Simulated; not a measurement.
Relaxation: SrCrF$_{6}$

The input file (plane waves):

```yaml
crystal:
  lattice:
    - [3.714033, 2.162875, 2.456689]
    - [-3.631104, 2.164802, 2.327253]
    - [0.043134, -4.188337, 2.26807]
  atoms:
    - { symbol: Sr, position: [0.497893, 0.499981, 0.492696] }
    - { symbol: F, position: [0.257029, 0.895282, 0.255337] }
    - { symbol: F, position: [0.259564, 0.256194, 0.898634] }
    - { symbol: F, position: [0.894677, 0.262712, 0.259095] }
    - { symbol: F, position: [0.736287, 0.098879, 0.741283] }
    - { symbol: F, position: [0.115585, 0.736258, 0.735538] }
    - { symbol: F, position: [0.74224, 0.748239, 0.112679] }
    - { symbol: Cr, position: [0.998659, 0.991671, 0.99475], spin: 3.0 }
kpoints:
  mp_grid: { grid: [4, 4, 4], shift: [0.5, 0.0, 0.0] }
magnetization:
  spin_polarized: true
scf:
  occupations: { method: fermi_dirac }
  lower_state_search: "off"
hamiltonian:
  pseudopotentials: { kind: paw }
  xc: r2scan
  hubbard:
    projectors: all-electron-ortho-atomic
    sites: [{ species: Cr, l: d, u_eff: 1.47 }]
basis:
  ecutwfc: 500
  fft_grid_basis: typed
relax:
  max_steps: 80
  cell: { p_target: 0.0 }
output:
  forces: true
  stress: true
  eigenvalues: true
  bader: false
  populations: true
  elf: true
  write_potential: true
  volumetric_format: npy
  dos:
    e_range: [-12, 8]
    de: 0.05
    projected: { site_lists: { Cr: [Cr], F: [F], Sr: [Sr] } }
checkpoint:
  read: saved_state
```

The command:

```bash
dft run input.yaml --threads 2 --pin off --max-ram 4096MiB --backend cpu --events-out ev --progress --plain --runs-dir out
```

Origin of the cell: a cell with some sites substituted, so it need not be a known compound.

The smearing width isn't typed, so it takes its default of 0.1 eV.

The saved state is a converged single point of the same cell, with its larger moments on Cr8 up.

Steps («new basis» is an SCF on plane waves selected anew at the same cell):

```csv
step,ΔF (meV/atom),max force component (eV/Å),P (GPa),volume (Å³),SCF iterations,step was
1,0.0,1.042,-3.42,109.60,9,accepted
2,-71.5,0.457,1.48,96.70,16,accepted
3,-80.4,0.333,-0.40,100.74,14,accepted
4,-80.9,0.258,0.60,99.98,16,accepted
5,-82.4,0.026,-0.13,100.11,14,accepted
6,-82.5,0.036,-0.01,99.94,12,accepted
7,-82.6,0.030,0.06,99.82,13,accepted
8,-82.7,0.028,0.02,99.74,14,accepted
9,-81.4,0.330,-1.58,99.11,18,rejected
10,-83.2,0.029,0.03,99.47,26,accepted
11,-83.5,0.064,-0.08,99.14,15,accepted
12,-83.8,0.060,0.04,98.78,13,accepted
13,-83.9,0.035,-0.04,98.54,14,accepted
14,-83.9,0.023,-0.06,98.50,12,accepted
15,-83.9,0.011,0.07,98.52,12,accepted
16,-83.9,0.007,-0.03,98.53,7,accepted
17,-82.4,0.006,0.03,98.53,14,new basis
```

Step 1, with forces in eV/Å:

```xyz
8
Lattice="3.714 2.163 2.457 -3.631 2.165 2.327 0.043 -4.188 2.268" Properties=species:S:1:pos:R:3:forces:R:3 pbc="T T T" step=1
Sr    0.055    0.096    3.504    0.037    0.014   -0.155
F    -2.285    1.425    3.294   -0.260   -0.085    0.793
F     0.073   -2.648    3.272   -0.108   -0.277    0.641
F     2.380    1.419    3.397    0.375    0.102    0.769
F     2.408   -1.298    3.720    0.582    0.038   -0.756
F    -2.212   -1.237    3.666   -0.241   -0.049   -1.042
F     0.045    2.753    3.820    0.227    0.065   -0.999
Cr    0.151    0.140    7.017   -0.612    0.191    0.750
```

Step 2, with forces in eV/Å:

```xyz
8
Lattice="3.551 2.051 2.330 -3.500 2.055 2.247 0.030 -4.014 2.207" Properties=species:S:1:pos:R:3:forces:R:3 pbc="T T T" step=2
Sr    0.050    0.059    3.301    0.008   -0.048    0.330
F    -2.232    1.322    3.330   -0.230    0.159    0.030
F     0.036   -2.540    3.326    0.008   -0.198   -0.006
F     2.270    1.327    3.384    0.457    0.258   -0.094
F     2.320   -1.237    3.436    0.430   -0.205    0.131
F    -2.171   -1.204    3.427   -0.421   -0.327   -0.012
F     0.039    2.614    3.504    0.084    0.296   -0.166
Cr    0.096    0.094    6.778   -0.335    0.064   -0.213
```

Step 3, with forces in eV/Å:

```xyz
8
Lattice="3.576 2.060 2.351 -3.557 2.076 2.305 0.024 -4.060 2.259" Properties=species:S:1:pos:R:3:forces:R:3 pbc="T T T" step=3
Sr    0.031    0.050    3.433    0.005   -0.025   -0.003
F    -2.316    1.353    3.410    0.082   -0.023   -0.034
F     0.026   -2.610    3.398    0.013    0.126   -0.025
F     2.318    1.353    3.427    0.013    0.006   -0.106
F     2.362   -1.274    3.482    0.047   -0.035    0.064
F    -2.257   -1.255    3.493    0.032   -0.035   -0.077
F     0.023    2.670    3.534    0.023   -0.083   -0.153
Cr    0.054    0.078    6.899   -0.214    0.070    0.333
```

Step 4, with forces in eV/Å:

```xyz
8
Lattice="3.610 2.109 2.298 -3.599 2.071 2.317 -0.025 -4.036 2.180" Properties=species:S:1:pos:R:3:forces:R:3 pbc="T T T" step=4
Sr   -0.001    0.078    3.396   -0.002   -0.008   -0.013
F    -2.366    1.332    3.385    0.258   -0.130    0.180
F     0.036   -2.545    3.308   -0.012   -0.152   -0.081
F     2.350    1.445    3.380   -0.177   -0.065    0.139
F     2.361   -1.188    3.403   -0.250    0.156   -0.198
F    -2.350   -1.295    3.402    0.128    0.037   -0.097
F    -0.036    2.695    3.471    0.008    0.149    0.101
Cr   -0.008    0.146    6.790    0.046    0.013   -0.032
```

Step 5, with forces in eV/Å:

```xyz
8
Lattice="3.599 2.077 2.315 -3.590 2.070 2.308 0.001 -4.038 2.214" Properties=species:S:1:pos:R:3:forces:R:3 pbc="T T T" step=5
Sr    0.012    0.061    3.405   -0.001   -0.009    0.026
F    -2.343    1.333    3.394   -0.014    0.020   -0.026
F     0.038   -2.567    3.343    0.003    0.022    0.000
F     2.333    1.396    3.398   -0.003    0.007   -0.010
F     2.362   -1.222    3.433    0.022   -0.011    0.025
F    -2.311   -1.279    3.433    0.014   -0.017   -0.011
F    -0.018    2.678    3.489    0.004   -0.002   -0.019
Cr    0.016    0.112    6.831   -0.024   -0.011    0.016
```

Step 6, with forces in eV/Å:

```xyz
8
Lattice="3.597 2.076 2.312 -3.591 2.068 2.310 -0.001 -4.033 2.211" Properties=species:S:1:pos:R:3:forces:R:3 pbc="T T T" step=6
Sr    0.009    0.060    3.410   -0.001   -0.005   -0.002
F    -2.347    1.328    3.393   -0.006    0.002   -0.009
F     0.045   -2.559    3.339    0.005    0.003   -0.008
F     2.328    1.404    3.396    0.001    0.004   -0.006
F     2.362   -1.212    3.431    0.008    0.005   -0.001
F    -2.311   -1.287    3.428    0.005   -0.003   -0.006
F    -0.028    2.675    3.485   -0.004    0.001   -0.003
Cr    0.011    0.115    6.827   -0.007   -0.006    0.036
```

Step 7, with forces in eV/Å:

```xyz
8
Lattice="3.594 2.074 2.311 -3.590 2.068 2.310 -0.001 -4.031 2.211" Properties=species:S:1:pos:R:3:forces:R:3 pbc="T T T" step=7
Sr    0.008    0.059    3.411   -0.001   -0.003   -0.003
F    -2.358    1.311    3.394    0.004   -0.008   -0.001
F     0.064   -2.558    3.339    0.006   -0.001   -0.008
F     2.315    1.420    3.394   -0.004    0.004   -0.002
F     2.372   -1.196    3.429   -0.003    0.013   -0.008
F    -2.299   -1.303    3.429    0.009   -0.003   -0.008
F    -0.048    2.674    3.484   -0.006    0.002    0.000
Cr    0.010    0.114    6.827   -0.006   -0.004    0.030
```

Step 8, with forces in eV/Å:

```xyz
8
Lattice="3.595 2.073 2.310 -3.592 2.067 2.313 -0.002 -4.025 2.209" Properties=species:S:1:pos:R:3:forces:R:3 pbc="T T T" step=8
Sr    0.005    0.059    3.414    0.000    0.004   -0.010
F    -2.371    1.291    3.394   -0.005   -0.017    0.017
F     0.090   -2.549    3.333    0.006   -0.028   -0.003
F     2.303    1.444    3.394    0.005    0.009    0.010
F     2.383   -1.169    3.429    0.003    0.018   -0.023
F    -2.291   -1.326    3.426   -0.013    0.001    0.007
F    -0.077    2.672    3.485   -0.011    0.015    0.018
Cr    0.006    0.118    6.828    0.016   -0.001   -0.015
```

Step 10, with forces in eV/Å:

```xyz
8
Lattice="3.586 2.067 2.311 -3.588 2.072 2.310 0.005 -4.024 2.208" Properties=species:S:1:pos:R:3:forces:R:3 pbc="T T T" step=10
Sr    0.007    0.058    3.412    0.000    0.006   -0.009
F    -2.405    1.244    3.396   -0.007   -0.014    0.011
F     0.150   -2.556    3.333    0.015    0.008    0.029
F     2.264    1.490    3.387   -0.003    0.006    0.022
F     2.422   -1.123    3.422    0.004    0.011   -0.009
F    -2.249   -1.372    3.429   -0.005    0.001   -0.005
F    -0.134    2.678    3.481   -0.019   -0.020   -0.013
Cr    0.009    0.117    6.824    0.015    0.004   -0.026
```

Step 11, with forces in eV/Å:

```xyz
8
Lattice="3.584 2.061 2.312 -3.582 2.065 2.306 0.006 -4.017 2.211" Properties=species:S:1:pos:R:3:forces:R:3 pbc="T T T" step=11
Sr    0.008    0.054    3.413    0.001    0.009   -0.002
F    -2.419    1.204    3.389   -0.021   -0.008    0.020
F     0.194   -2.552    3.339    0.006   -0.028    0.010
F     2.248    1.520    3.392    0.013    0.015    0.014
F     2.441   -1.087    3.430    0.015    0.000   -0.011
F    -2.229   -1.409    3.425   -0.027   -0.007    0.016
F    -0.174    2.669    3.475   -0.011    0.013    0.018
Cr    0.013    0.111    6.826    0.023    0.005   -0.064
```

Step 12, with forces in eV/Å:

```xyz
8
Lattice="3.579 2.057 2.312 -3.575 2.060 2.304 0.006 -4.010 2.211" Properties=species:S:1:pos:R:3:forces:R:3 pbc="T T T" step=12
Sr    0.009    0.053    3.412    0.001    0.008   -0.003
F    -2.435    1.172    3.389   -0.001   -0.018    0.028
F     0.229   -2.551    3.339    0.004   -0.004    0.027
F     2.230    1.550    3.391   -0.006   -0.001    0.028
F     2.459   -1.057    3.429   -0.005    0.010   -0.019
F    -2.210   -1.440    3.423   -0.007    0.008    0.000
F    -0.208    2.667    3.474   -0.009   -0.010   -0.001
Cr    0.014    0.110    6.824    0.022    0.007   -0.060
```

Step 13, with forces in eV/Å:

```xyz
8
Lattice="3.577 2.059 2.312 -3.566 2.058 2.297 0.006 -4.012 2.210" Properties=species:S:1:pos:R:3:forces:R:3 pbc="T T T" step=13
Sr    0.013    0.055    3.404    0.001    0.000    0.000
F    -2.439    1.151    3.386   -0.026    0.019   -0.035
F     0.249   -2.561    3.344   -0.002    0.007   -0.004
F     2.224    1.570    3.393   -0.012   -0.001    0.003
F     2.467   -1.040    3.422    0.025   -0.020    0.035
F    -2.197   -1.459    3.416    0.014    0.002   -0.003
F    -0.221    2.672    3.465    0.002   -0.006    0.003
Cr    0.022    0.108    6.814    0.000   -0.001    0.000
```

Step 14, with forces in eV/Å:

```xyz
8
Lattice="3.580 2.061 2.316 -3.561 2.053 2.294 0.004 -4.011 2.212" Properties=species:S:1:pos:R:3:forces:R:3 pbc="T T T" step=14
Sr    0.017    0.054    3.407    0.000    0.001   -0.004
F    -2.439    1.141    3.379    0.007    0.003    0.010
F     0.254   -2.559    3.346    0.010   -0.008   -0.006
F     2.224    1.577    3.397    0.021    0.000   -0.013
F     2.474   -1.032    3.432   -0.010   -0.004   -0.010
F    -2.189   -1.469    3.414   -0.023    0.000    0.016
F    -0.219    2.668    3.465   -0.010    0.008    0.009
Cr    0.029    0.105    6.817    0.005    0.001   -0.002
```

Step 17, with forces in eV/Å:

```xyz
8
Lattice="3.579 2.060 2.314 -3.563 2.054 2.297 0.004 -4.010 2.211" Properties=species:S:1:pos:R:3:forces:R:3 pbc="T T T" step=17
Sr    0.015    0.055    3.406    0.000    0.000   -0.001
F    -2.437    1.147    3.383   -0.006    0.002   -0.004
F     0.251   -2.558    3.344   -0.004   -0.005   -0.001
F     2.225    1.572    3.396    0.001    0.001    0.002
F     2.468   -1.037    3.429    0.005   -0.003    0.004
F    -2.195   -1.462    3.416   -0.001   -0.001   -0.002
F    -0.220    2.668    3.468    0.004    0.004    0.001
Cr    0.025    0.107    6.817    0.001    0.001    0.000
```

```yaml
Free_energy_lowered_by: 82.4 meV/atom
Volume_change: -10.10 %
Final_pressure: 0.03 GPa
Relaxation_steps_listed: 17
Site_moments_at_the_end_small_spheres_which_read_low: Cr8 +1.6 μB
Total_moment: 2.00 μB
```

Caveats: the magnetic state was chosen at the start cell and may not be the lowest after relaxing.

The run took 20 min on 2 threads of Arm Neoverse V2, with other jobs on the host, peak memory 0.86 GiB, from a saved density.
